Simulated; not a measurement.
A plane-wave DFT run (scalar-relativistic PAW potentials unless the input names others): input and command.

```yaml
crystal:
  lattice:
    - [2.9095084196, 0.0, 0.0]
    - [0.0, 2.9095084196, 0.0]
    - [0.0, 0.0, 26.2737710489]
  atoms:
    - { symbol: Si, position: [0.5, 0.5, 0.3235165589] }
    - { symbol: Ru, position: [0.0, 0.0, 0.3788856267] }
    - { symbol: Si, position: [0.5, 0.5, 0.4342546945] }
    - { symbol: Ru, position: [0.0, 0.0, 0.4891627541] }
    - { symbol: Si, position: [0.5, 0.5, 0.5451501063] }
    - { symbol: Ru, position: [0.0, 0.0, 0.5995600518] }
    - { symbol: O, position: [0.5, 0.5, 0.6378670615] }
basis:
  ecutwfc: 420
kpoints:
  mp_grid: { grid: [10, 10, 1] }
hamiltonian:
  xc: pbesol
  pseudopotentials: { kind: nc }
scf:
  occupations: { method: gaussian, width: 0.1 }
  max_iter: 80
output:
  forces: true
  eigenvalues: true
efield:
  axis: 3
  dipole_correction: true
  ramp_width: 0.04
magnetization:
  spin_polarized: true
  spin_orbit: true
```

```bash
dft run input.yaml --threads 1 --pin off --max-ram 3072MiB --backend cpu --events-out ev --progress --plain --runs-dir out
```

What is wrong with this input?

The program refuses it, because of spin-orbit coupling on scalar files and without noncollinear: true (magnetization: not typed → {"spin_polarized": true, "spin_orbit": true}; hamiltonian.pseudopotentials: not typed → {"kind": "nc"}). Without those keys it is accepted.

Abridged log:
```
Error: 2 input errors — fix all and re-run
  1. inconsistent input (magnetization.spin_orbit, magnetization.noncollinear): true requires noncollinear: true — spin–orbit coupling acts on 2-spinor wavefunctions; set both flags
  2. inconsistent input (magnetization.spin_orbit, hamiltonian.pseudopotentials.kind): true requires a fully-relativistic hamiltonian.pseudopotentials.kind (nc_fr or paw_fr), or kind: all_electron without datasets and paw, which then solves Dirac's equation on LAPW. paw_fr resolves this project's PAW files (source: dft) by j as it reads them
```